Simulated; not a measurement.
# ThMn in the CsCl-type structure

Computed with an electronic-structure code (plane waves, PAW, 420 eV cutoff): LDA, scalar-relativistic, collinear spin, Γ-centred 10×10×10 mesh, 0.05 eV Gaussian smearing; PAW files: the program's generated set soft_2.

```cif
data_structure
_symmetry_space_group_name_H-M 'Pm-3m'
_symmetry_Int_Tables_number 221
_cell_length_a 3.4154
_cell_length_b 3.4154
_cell_length_c 3.4154
_cell_angle_alpha 90.000
_cell_angle_beta 90.000
_cell_angle_gamma 90.000
_cell_volume 39.84
loop_
_atom_site_label
_atom_site_type_symbol
_atom_site_symmetry_multiplicity
_atom_site_Wyckoff_symbol
_atom_site_fract_x
_atom_site_fract_y
_atom_site_fract_z
_atom_site_occupancy
Th1 Th 1 a 0.00000 0.00000 0.00000 1
Mn1 Mn 1 b 0.50000 0.50000 0.50000 1
```

The start was a prototype's sites filled with these elements, not a measured cell.

Magnetic state: ferromagnetic, site spin moments Th -0.15; Mn 1.80 μB.

The cell above was scaled in volume, its shape and atoms being fixed by the lattice's symmetry. Energies are counted from the cell above.

```csv
V (Å³/atom),ΔE (meV/atom),P (GPa),largest moment (μB)
19.12,10.8,4.5,1.72
19.52,2.5,2.2,1.77
19.92,0.0,0.0,1.80
20.32,2.6,-1.8,1.89
20.72,8.1,-2.6,2.14
```

Q: Can a bulk modulus be trusted from these points?

A: No. The energies are smooth (scatter 0.09 meV/atom), but the fit's B0′ of 13.4 is out of the usual range: the curve is too flat or too lopsided over this range, or mesh noise enters, and a third-order form can't fix it.

The moment grows with the volume: wider spacing narrows the bands, and exchange then polarises them more fully.

Spin–orbit coupling, which matters for such heavy elements, is left out. Site moments are of spin, integrated over atomic spheres. A displaced or strained copy of the relaxed cell lay 2.1 meV/atom lower, so the structure isn't a true minimum at this level, unless the mesh, which matters in a metal, makes it so. No antiparallel order was tried.

Time and hardware: 6 of the runs behind this (inputs of 2 atoms) needed 5.5 to 16 s of wall time each (median 6.1 s), on 4 threads (processor not recorded). The program was a development build.
